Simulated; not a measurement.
V$_{2}$O$_{3}$:
Space group R-3c, hexagonal axes (No. 167); a = 4.775 Å, b = 4.775 Å, c = 14.236 Å, α = 90.00°, β = 90.00°, γ = 120.00°

```
atom  site  symmetry       x       y       z
----  ----  --------  ------  ------  ------
O      18e        .2  0.3257  0.3257  0.7500
V      12c        3.  0.0000  0.0000  0.1603
```
(The calculation used a cell of 10 atoms; values per cell refer to that cell.)
The run is spin-polarised.

Relaxed at zero pressure with plane-wave PAW PBEsol.

Question: The volume is lowered by 6 % and shape and atoms relax at that volume. What pressure results, and how do the axes share the change?

Answer: 17.6 GPa; a -2.5 %, b -2.5 %, c -1.1 %; the energy rises by 29 meV/atom.

Question: Give the new structure.

Answer: 
Space group R-3c, hexagonal axes (No. 167); a = b = 4.6560 Å, c = 14.0752 Å, α = β = 90.00°, γ = 120.00°

```csv
atom,site,symmetry,x,y,z
O,18e,.2,0.3296,0.3296,0.7500
V,12c,3.,0.0000,0.0000,0.1611
```

The phase is kept; no other phase was compared at this pressure.

The cell was relaxed with PBEsol under the symmetry of its start. The final state is ferromagnetic, chosen from 5 collinear starts compared on coarse meshes (ties went to the first, and starts can fall back to one state), not a proven ground state. No Hubbard U is applied.

Potentials: the earlier of the program's two PAW sets. The files were generated under PBE; for other functionals the program regenerates the frozen cores, and for LDA and PBEsol the local potential too.
